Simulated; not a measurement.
Problem. Each is relaxed and computed with PBEsol (plane waves, PAW). Which is the only one with a gap?
(A) Zr2C, P4/nmm (Zr on 2a, Zr on 2c, C on 2c)
(B) ZrB2, P6/mmm (Zr on 1a, B on 2d)
(C) SrZrO3, R3c (Sr on 6a, Zr on 6a, O on 18b)
(D) ZrC, CsCl type

Solution. C, SrZrO3, R3c (Sr on 6a, Zr on 6a, O on 18b). SrZrO3: gap 3.76 eV (indirect); ZrC: metal; Zr2C: metal; ZrB2: metal. Constructed cells (a structure type filled with these elements, in neither database checked): ZrC, CsCl type; Zr2C, P4/nmm (Zr on 2a, Zr on 2c, C on 2c). Typed or built starts, not in the databases checked: SrZrO3, R3c (Sr on 6a, Zr on 6a, O on 18b). Not the usual ambient phase: ZrC, CsCl type. Unstable at this level: ZrC, CsCl type. All cells were relaxed under the symmetry of their starts (and spin orders); stability against distortions was not tested throughout. Rows with no word on spin ran without spin polarisation. Scalar-relativistic: spin–orbit coupling is off unless named, which matters more the heavier the elements.

Potentials: the earlier of the program's two PAW sets. The files were generated under PBE; for other functionals the program regenerates the frozen cores, and for LDA and PBEsol the local potential too.
